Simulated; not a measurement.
Relaxed-ion elastic tensor of TiPbO₃ (cubic perovskite, Pm-3m) in GPa (Voigt order), DFT-LDA with PAW potentials; density 8.59 g/cm³, 11.72 Å³ per atom.

|  | 1 | 2 | 3 | 4 | 5 | 6 |
|---|---|---|---|---|---|---|
| 1 | 347 | 135 | 135 | 0.0 | 0.0 | 0.0 |
| 2 | 135 | 347 | 135 | 0.0 | 0.0 | 0.0 |
| 3 | 135 | 135 | 347 | 0.0 | 0.0 | 0.0 |
| 4 | 0.0 | 0.0 | 0.0 | 105 | 0.0 | 0.0 |
| 5 | 0.0 | 0.0 | 0.0 | 0.0 | 105 | 0.0 |
| 6 | 0.0 | 0.0 | 0.0 | 0.0 | 0.0 | 105 |

Problem. Is the crystal mechanically stable?

Solution. Yes: the smallest eigenvalue of C is 105 GPa.

Problem. Work out the Voigt, Reuss and Hill averages.

Solution. K_V = 206, K_R = 206, K_H = 206; G_V = 105, G_R = 105, G_H = 105 GPa.

Problem. Give Young's modulus, Poisson's ratio, Pugh's ratio and the universal anisotropy index.

Solution. E = 9KG/(3K + G) = 270 GPa; ν = 0.28; K/G = 1.95 (ductile by the Pugh limit of 1.75); A_U = 5G_V/G_R + K_V/K_R − 6 = 0.00.

Problem. Estimate the sound speeds and the Debye temperature.

Solution. v_l = √((K + 4G/3)/ρ) = 6350 m/s, v_t = √(G/ρ) = 3500 m/s, mean 3900 m/s; Θ = (h/k)(3n/4πV)^(1/3) v_m = 512 K.

Problem. Give the Zener ratio and Young's modulus along [100], [110] and [111].

Solution. A = 2C44/(C11 − C12) = 0.99; 1/E = S11 − 2(S11 − S12 − S44/2)Γ with Γ = 0, 1/4, 1/3 gives 271, 270, 269 GPa.

Problem. Solve the Christoffel equation for the three sound speeds along [100], [110], [111].

Solution. Eigenvalues of C_ijkl n_j n_l equal ρv². In km/s, slowest first: [100] 3.50, 3.50, 6.36; [110] 3.50, 3.51, 6.35; [111] 3.51, 3.51, 6.35.

This is a known high-temperature phase of the composition, computed here at zero pressure and temperature. The cell was relaxed with LDA under the symmetry of its start. At this level the phase is dynamically unstable (imaginary phonons). The run is not spin-polarised. Scalar-relativistic: spin–orbit coupling is off unless named, which matters more the heavier the elements.

Potentials: the later of the program's two PAW sets.
